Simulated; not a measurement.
A starting guess for HfSi2:

```xyz
3
Lattice="4.1638 0.0000 0.0000 -2.0819 3.6059 0.0000 0.0000 0.0000 4.5084" Properties=species:S:1:pos:R:3 pbc="T T T"
Hf     0.0000     0.0000     0.0000
Si     0.0000     2.4039     2.2542
Si     2.0819     1.2020     2.2542
```

Q: What pressure does the unnamed program at the PBE level (PAW) find here?

A: -16.5 GPa.

Q: Cell and atoms are relaxed under the start's symmetry. What changes?

A: The volume shrinks by 26.6 % and the energy changes by -591 meV/atom; space group P6/mmm. Structure at the end of this first relaxation, on a coarse k-mesh:
```xyz
3
Lattice="4.0623 0.0000 0.0000 -2.0312 3.5181 0.0000 0.0000 0.0000 3.4766" Properties=species:S:1:pos:R:3 pbc="T T T"
Hf     0.0000     0.0000     0.0000
Si     0.0000     2.3454     1.7383
Si     2.0312     1.1727     1.7383
```

The cell is a constructed one: a structure type filled with these elements; neither database checked (COD, Materials Project) lists it. COD files the formula under space group No. 63, so this cell is another polymorph or a model. Whether it is the stable phase at ambient conditions was not checked. The cell was relaxed with PBE under the symmetry of its start; whether a distortion lowers the energy is not shown. No spin polarisation was allowed. Spin–orbit coupling is left out wherever it is not named.

Potentials: the later of the program's two PAW sets.
